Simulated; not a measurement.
Given:

InP:
```
CELL_PARAMETERS angstrom
      4.15257     0.00000     0.00000
     -2.07628     3.59623     0.00000
      0.00000     0.00000    13.59703
ATOMIC_POSITIONS crystal
  In 0.66667 0.33333 0.00000
  P  0.66667 0.33333 0.18771
  In 0.00000 0.00000 0.25012
  P  0.00000 0.00000 0.43717
  In 0.33333 0.66667 0.50000
  P  0.33333 0.66667 0.68771
  In 0.00000 0.00000 0.75012
  P  0.00000 0.00000 0.93717
```

This is the PBEsol-relaxed structure. Tensor components refer to the Cartesian frame of this cell.

### Question
All from DFT-PBEsol with PAW potentials, unless another level is named. Give the band gap.

### Answer
0.60 eV (direct).

### Question
What about the HSE06 gap on the PBEsol cell?

### Answer
1.48 eV.

### Question
And the electron effective mass with spin–orbit coupling?

### Answer
0.049 mₑ (isotropic).

### Question
What about the hole effective mass, band 2 of 2 at the edge?

### Answer
0.048 along x, 0.99 along z (mₑ).

Space group P6_3mc. The start of the workflow was typed in or built on a structure type; the Crystallography Open Database copy checked does not list it. It is not the phase usual at ambient conditions (space group No. 216). The PBEsol relaxation kept the symmetry of its start; whether a distortion lowers the energy is not shown. Scalar-relativistic: spin–orbit coupling is off unless named, which matters more the heavier the elements.

Potentials: the earlier of the program's two PAW sets. The files were generated under PBE; for other functionals the program regenerates the frozen cores, and for LDA and PBEsol the local potential too.
